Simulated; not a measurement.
Ti3N2S2:
```xyz
7
Lattice="3.1324 0.0000 0.0000 -1.5662 2.7128 0.0000 0.0000 0.0000 42.0000" Properties=species:S:1:pos:R:3 pbc="T T F"
S      0.0000     0.0000    17.0838
Ti     0.0000     1.8085    18.6573
N      1.5662     0.9043    19.7857
Ti     0.0000     0.0000    21.0000
N      0.0000     1.8085    22.2143
Ti     1.5662     0.9043    23.3427
S      0.0000     0.0000    24.9162
```
Free-standing layer in the xy plane with vacuum along z and no interaction between images.

In-plane strain on the PBE-relaxed layer, atoms relaxed; PBE in a plane-wave PAW code. Strained cells keep their symmetry and size, so buckling under compression is not allowed; words on stability below refer to the unstrained layer.

```csv
strain x / y (%),ΔE (meV/atom),tension xx (N/m),tension yy (N/m),thickness (Å),work function (eV)
-2 / -2,10.8,-7.39,-7.39,7.95,5.58
-1 / 0,1.1,-2.96,-0.64,7.86,5.63
0 / 0,0.0,-0.01,-0.01,7.83,5.66
1 / 0,1.1,2.85,0.68,7.81,5.68
2 / 2,10.8,6.91,6.91,7.73,5.77
4 / 4,41.9,12.83,12.83,7.64,5.89
```

Space group P-3m1 (M3X2T2 MXene-type). The layer was typed in or built on a layer type; whether it exists free-standing was not checked. The cell was relaxed with PBE under the symmetry of its start; its stability against distortions is not shown here. No spin polarisation was allowed.

Potentials: the later of the program's two PAW sets.
